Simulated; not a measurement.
Relaxation of SrBC

The calculation used an electronic-structure code, DFT PBE, scalar-relativistic, plane waves, PAW. (420 eV cutoff, 18×18×10 k-mesh, Gaussian smearing of 0.10 eV, no spin polarisation)

What was changed in SrGaSi: Ga → B, Si → C on all its sites, cell and atoms relaxed.

Command:

```bash
dft run input.yaml --threads 1 --pin off --max-ram 1331MiB --backend cpu --events-out ev --progress --plain --runs-dir out
```

Input:

```yaml
crystal:
  lattice:
    - [3.0089659835, 0.0, 0.0]
    - [-1.5044829918, 2.6058409808, 0.0]
    - [0.0, 0.0, 4.5140101124]
  atoms:
    - { symbol: Sr, position: [0.0, 0.0, 0.0] }
    - { symbol: B, position: [0.3333333333, 0.6666666667, 0.5] }
    - { symbol: C, position: [0.6666666667, 0.3333333333, 0.5] }
basis:
  ecutwfc: 420
kpoints:
  mp_grid: { grid: [18, 18, 10] }
hamiltonian:
  xc: pbe
scf:
  occupations: { method: gaussian, width: 0.1 }
output:
  forces: true
  stress: true
  eigenvalues: true
relax:
  adjacent_minimum: "off"
  f_tol: 0.01
  max_steps: 60
  cell: { stress_tol: 0.1 }
```

F is the free energy. Steps run on the plane waves of an earlier cell, but the last one, and at times one on the way, on a freshly chosen basis, so a repeated geometry can differ a little in energy.

Steps:

```tsv
step	F − F(1) (eV)	largest force component (eV/Å)	V (Å³/atom)	P (GPa)
1	0.0000	0.000	11.798	0.08
2	0.0000	0.000	11.789	0.18
3	0.0000	0.000	11.803	0.03
4	-0.0001	0.000	11.803	0.03
```

Relaxed structure:

```yaml
crystal:
  lattice:
    - [3.01101, 0.00000, 0.00000]
    - [-1.50550, 2.60761, 0.00000]
    - [0.00000, 0.00000, 4.50969]
  atoms:
    - { symbol: Sr, position: [0.00000, 0.00000, 0.00000] }
    - { symbol: B, position: [0.33333, 0.66667, 0.50000] }
    - { symbol: C, position: [0.66667, 0.33333, 0.50000] }
```

It takes space group P-6m2 (No. 187, hexagonal). The conventional cell has a = 3.011 Å, b = 3.011 Å, c = 4.510 Å, α = 90.00°, β = 90.00°, γ = 120.00°. Around Sr (site symmetry -6m2) lie 6 B at 2.85 Å and 6 C at 2.85 Å and 6 Sr at 3.01 Å. Around B (site symmetry -6m2) lie 3 C at 1.74 Å. Around C (site symmetry -6m2) lie 3 B at 1.74 Å.

The run converged. The run took about 60 core-seconds.